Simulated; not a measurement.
Consider the following.

ZnSnN2:
```yaml
crystal:
  lattice:
    - [1.58243, 0.91362, 5.13607]
    - [-1.58243, 0.91362, 5.13607]
    - [0.00000, -1.82723, 5.13607]
  atoms:
    - { symbol: Zn, position: [0.00000, 0.00000, 0.00000] }
    - { symbol: Sn, position: [0.50000, 0.50000, 0.50000] }
    - { symbol: N, position: [0.75274, 0.75274, 0.75274] }
    - { symbol: N, position: [0.24726, 0.24726, 0.24726] }
```

This is the PBEsol-relaxed structure. x, y and z are the axes in which the lattice vectors are written.

Problem. All from the unnamed program at the PBEsol level (PAW), unless another level is named. Predict the gap with spin–orbit coupling.

Solution. 0.68 eV.

Problem. Next, the electron effective mass?

Solution. 0.23, 0.25, 0.62 mₑ (principal values).

Problem. And the formation energy from the elements (no fitted shifts)?

Solution. 0.19 eV/atom.

Problem. And the valence-band maximum?

Solution. off the standard path, at k = (0.026, 0.211, -0.185) in fractions of the reciprocal vectors.

Space group R-3m. The start of the workflow was typed in or built on a structure type; neither database checked (COD, Materials Project) lists it. Its standing as an ambient phase is unchecked. The PBEsol relaxation kept the symmetry of its start. At this level the phase is mechanically unstable. Its formation energy is positive at this level, so the cell may be metastable or incomplete. The references are the lowest solids computed at this level, not always the standard phases (solids in place of the gases). Spin–orbit coupling is left out wherever it is not named.

Potentials: the later of the program's two PAW sets.
